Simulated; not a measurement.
The relaxed structure here is a generated cell of TaP: the first start was made by a random draw of sites in a space group, and the end was not matched to a known phase here, so it may be hypothetical.

The end point of a relaxation of TaP. These are PBE (plane waves to 420 eV, PAW, scalar-relativistic) values and carry that method's errors.

```cif
data_P2Ta2
_chemical_formula_sum 'P2 Ta2'
_space_group_name_H-M_alt 'P 1'
_space_group_IT_number 1
_cell_length_a 6.37461
_cell_length_b 6.37461
_cell_length_c 6.37461
_cell_angle_alpha 149.729
_cell_angle_beta 149.729
_cell_angle_gamma 43.340
loop_
_space_group_symop_operation_xyz
  'x, y, z'
loop_
_atom_site_label
_atom_site_type_symbol
_atom_site_fract_x
_atom_site_fract_y
_atom_site_fract_z
_atom_site_occupancy
P1 P 0.85316 0.35316 0.50000 1
P2 P 0.64684 0.14684 0.50000 1
Ta1 Ta 0.00000 0.00000 0.00000 1
Ta2 Ta 0.25000 0.75000 0.50000 1
```

Find the space group and the Wyckoff positions (tolerance 0.01 Å).

Space group I-4m2 (No. 119); a = 3.3289 Å, b = 3.3289 Å, c = 11.8482 Å, α = 90.00°, β = 90.00°, γ = 90.00°

```tsv
atom	site	symmetry	x	y	z
P	4f	2mm.	0.0000	0.5000	0.1468
Ta	2a	-4m2	0.0000	0.0000	0.0000
Ta	2d	-4m2	0.5000	0.0000	0.2500
```

Give the shortest distances between elements (the closest pairs, up to four, under 3.6 Å).

P–Ta 2.41 Å; P–P 2.44 Å; Ta–Ta 3.33 Å.

```yaml
volume_per_atom: 16.41 Å³
band_gap: no gap (metallic)
Density of states at the Fermi level: about 0.42 states/eV/atom (0.05 eV Fermi–Dirac broadening, 20×20×20 k-mesh)
```

No spin polarisation in the result.

The run could not lose the symmetry of its start; a randomly shaken copy of 8 atoms returns to this structure.
